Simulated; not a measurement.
Starting cell, hypothetical HfO2 (CdI2 type):

```
CELL_PARAMETERS angstrom
      6.46603     0.00000     0.00000
     -1.61651     2.79987     0.00000
      0.00000     0.00000     4.82447
ATOMIC_POSITIONS crystal
  Hf 0.00000 0.00000 0.00000
  Hf 0.50000 0.00000 0.00000
  O  0.16667 0.66667 0.19884
  O  0.66667 0.66667 0.19884
  O  0.33333 0.33333 0.80116
  O  0.83333 0.33333 0.80116
```

A phonon eigenvector at M = (0.5, 0.0, 0.0) is frozen into this cell: atom i moves by Q times the vector below, so Q is the largest atomic displacement, in Å. The cell is held. (q is in reciprocal vectors of the primitive cell; the cell shown is doubled to hold the pattern.)

| atom | x | y | z |
|---|---|---|---|
| Hf1 | -0.049 | -0.028 | -0.009 |
| Hf2 | 0.049 | 0.028 | 0.009 |
| O3 | -0.430 | -0.248 | 0.868 |
| O4 | 0.430 | 0.248 | -0.868 |
| O5 | 0.430 | 0.248 | -0.868 |
| O6 | -0.430 | -0.248 | 0.868 |

Level of theory: r2SCAN (plane waves to 500 eV, PAW, scalar-relativistic). k mesh 6×12×7 (Γ-centred), Fermi-Dirac smearing 0.05 eV. HfO2 is run without spin polarisation. HfO2 was placed on the CdI2 prototype; in this space group it isn't among the measured cells at hand, so it is a hypothetical phase, unless it forms under other conditions; the measured ambient cells at hand have space group No. 14 or 225. HfO2 was relaxed with its symmetry unable to fall. Spin-orbit coupling is left out, though Hf is heavy.

At one point of the scan the forces (eV/Å) are:

```tsv
atom	Fx	Fy	Fz
Hf1	-0.281	-0.162	-0.048
Hf2	0.281	0.162	0.048
O3	-0.239	-0.138	0.456
O4	0.200	0.116	-0.429
O5	0.239	0.138	-0.456
O6	-0.200	-0.116	0.429
```

Question: Which point is it?
(A) Q = -0.017 Å
(B) Q = -0.033 Å
(C) Q = -0.083 Å
(D) Q = -0.050 Å

Answer: B, Q = -0.033 Å

(A displaced cell: forces are minus the slopes of the energy, force constants its curvatures, and phonons follow from these.)
